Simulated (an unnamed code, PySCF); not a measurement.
Q: Name substances whose values fall in all of these windows: mean static polarisability 16 to 24 bohr³ (ωB97X/def2-TZVPD, PySCF); atomisation energy De 160 to 230 kcal/mol (CCSD(T)/CBS(def2-TZVPPD,def2-QZVPPD), the unnamed code); dipole moment 5.2 to 8.2 D (B3LYP/def2-TZVPD, PySCF).

A: Several could match; the one computed here: 

```json
[
 {"substance": "HNaO (SMILES [OH][Na])", "mean static polarisability": "20.4 bohr³", "atomisation energy De": "187.8 kcal/mol", "dipole moment": "6.63 D", "conditions": "gas phase, geometry ωB97X-D3(BJ)/def2-TZVPD; geometry B3LYP-D3(BJ)/def2-TZVP (unnamed code). Frozen core, no spin-orbit coupling"}
]
```

Stability and synthesis are not judged here.
